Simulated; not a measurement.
NaMnCl$_{3}$:
```cif
data_Cl6Mn2Na2
_chemical_formula_sum 'Na2 Mn2 Cl6'
_space_group_name_H-M_alt 'P 1'
_space_group_IT_number 1
_cell_length_a 7.26634
_cell_length_b 7.26634
_cell_length_c 7.26634
_cell_angle_alpha 53.809
_cell_angle_beta 53.809
_cell_angle_gamma 53.809
loop_
_space_group_symop_operation_xyz
  'x, y, z'
loop_
_atom_site_label
_atom_site_type_symbol
_atom_site_fract_x
_atom_site_fract_y
_atom_site_fract_z
_atom_site_occupancy
Na1 Na 0.85307 0.85307 0.85307 1
Na2 Na 0.14693 0.14693 0.14693 1
Mn1 Mn 0.65973 0.65973 0.65973 1
Mn2 Mn 0.34027 0.34027 0.34027 1
Cl1 Cl 0.93284 0.55116 0.28325 1
Cl2 Cl 0.06716 0.44884 0.71675 1
Cl3 Cl 0.28325 0.93284 0.55116 1
Cl4 Cl 0.71675 0.06716 0.44884 1
Cl5 Cl 0.55116 0.28325 0.93284 1
Cl6 Cl 0.44884 0.71675 0.06716 1
```
The run started spin-polarised and ended ferromagnetic.

Relaxed with r²SCAN.

**Question.** Which orbitals make up the states near the band edges in r²SCAN in a plane-wave PAW code?

**Answer.** Top 1 eV of the valence band: Mn 3d 50 %, Cl 3p 48 %. Bottom 1 eV of the conduction band: Mn 3d 91 %. Projections are on Löwdin-orthogonalised atomic valence shells; empty p or d shells of many metals are not among them.

**Question.** Tabulate the density of states.

**Answer.** States/eV per cell of 10 atoms, in 0.25 eV bins, energy from the valence-band maximum.

| E (eV) | total | Cl 3p | Mn 3d | Mn 4s |
|---|---|---|---|---|
| -4.97 | 0.00 | 0.00 | 0.00 | 0.00 |
| -4.72 | 4.17 | 3.17 | 0.24 | 0.64 |
| -4.47 | 4.92 | 3.85 | 0.30 | 0.59 |
| -4.22 | 8.91 | 6.96 | 1.07 | 0.52 |
| -3.97 | 14.91 | 11.16 | 3.12 | 0.28 |
| -3.72 | 13.14 | 10.26 | 2.54 | 0.04 |
| -3.47 | 9.21 | 7.70 | 1.29 | 0.04 |
| -3.22 | 9.82 | 7.77 | 1.81 | 0.04 |
| -2.97 | 9.17 | 7.48 | 1.44 | 0.05 |
| -2.72 | 14.75 | 12.37 | 2.05 | 0.07 |
| -2.47 | 13.88 | 11.76 | 1.83 | 0.04 |
| -2.22 | 17.51 | 14.61 | 2.65 | 0.04 |
| -1.97 | 14.46 | 12.22 | 2.09 | 0.02 |
| -1.72 | 15.34 | 11.50 | 3.70 | 0.02 |
| -1.47 | 12.90 | 5.44 | 7.29 | 0.01 |
| -1.22 | 4.91 | 2.35 | 2.52 | 0.00 |
| -0.97 | 0.00 | 0.00 | 0.00 | 0.00 |
| -0.72 | 0.00 | 0.00 | 0.00 | 0.00 |
| -0.47 | 4.71 | 2.11 | 2.46 | 0.00 |
| -0.22 | 7.05 | 3.36 | 3.54 | 0.00 |
| 0.03 | 4.24 | 2.22 | 1.97 | 0.00 |
| 0.28 | 0.00 | 0.00 | 0.00 | 0.00 |
| 0.53 | 0.00 | 0.00 | 0.00 | 0.00 |
| 0.78 | 0.00 | 0.00 | 0.00 | 0.00 |
| 1.03 | 0.00 | 0.00 | 0.00 | 0.00 |
| 1.28 | 0.00 | 0.00 | 0.00 | 0.00 |
| 1.53 | 0.00 | 0.00 | 0.00 | 0.00 |
| 1.78 | 0.00 | 0.00 | 0.00 | 0.00 |
| 2.03 | 0.00 | 0.00 | 0.00 | 0.00 |
| 2.28 | 0.00 | 0.00 | 0.00 | 0.00 |
| 2.53 | 0.00 | 0.00 | 0.00 | 0.00 |
| 2.78 | 0.00 | 0.00 | 0.00 | 0.00 |
| 3.03 | 0.00 | 0.00 | 0.00 | 0.00 |
| 3.28 | 0.00 | 0.00 | 0.00 | 0.00 |
| 3.53 | 7.50 | 0.19 | 6.81 | 0.04 |
| 3.78 | 10.26 | 0.26 | 9.57 | 0.02 |
| 4.03 | 6.23 | 0.14 | 5.91 | 0.02 |
| 4.28 | 2.46 | 0.19 | 2.01 | 0.02 |
| 4.53 | 13.70 | 1.33 | 11.55 | 0.05 |
| 4.78 | 0.21 | 0.02 | 0.00 | 0.08 |
| 5.03 | 0.36 | 0.03 | 0.00 | 0.13 |
| 5.28 | 0.59 | 0.06 | 0.00 | 0.24 |
| 5.53 | 1.48 | 0.20 | 0.01 | 0.72 |
| 5.78 | 3.51 | 0.52 | 0.01 | 1.79 |
| 6.03 | 2.69 | 0.41 | 0.01 | 1.37 |
| 6.28 | 0.48 | 0.05 | 0.01 | 0.11 |
| 6.53 | 1.60 | 0.11 | 0.02 | 0.23 |
| 6.78 | 5.35 | 0.35 | 0.04 | 0.77 |
| 7.03 | 5.94 | 0.38 | 0.05 | 0.93 |
| 7.28 | 6.04 | 0.32 | 0.05 | 0.68 |
| 7.53 | 7.01 | 0.32 | 0.06 | 0.75 |
| 7.78 | 5.64 | 0.22 | 0.05 | 0.51 |
| 8.03 | 5.04 | 0.16 | 0.06 | 0.36 |
| 8.28 | 5.25 | 0.11 | 0.03 | 0.21 |

Space group R-3. The first step of the workflow began from a Materials Project structure, measured or hypothetical; the Crystallography Open Database files this formula in space group No. 148, but the cells were not matched. Whether it is the stable phase at ambient conditions was not checked. The cell was relaxed with r²SCAN under the symmetry of its start; its stability against distortions is not shown here. Magnetic state: ferromagnetic, chosen from 4 collinear starts compared on coarse meshes (ties went to the first, and starts can fall back to one state), not a proven ground state. Other orbital occupations within this spin state were not tried. No Hubbard U is applied.

Potentials: the later of the program's two PAW sets.
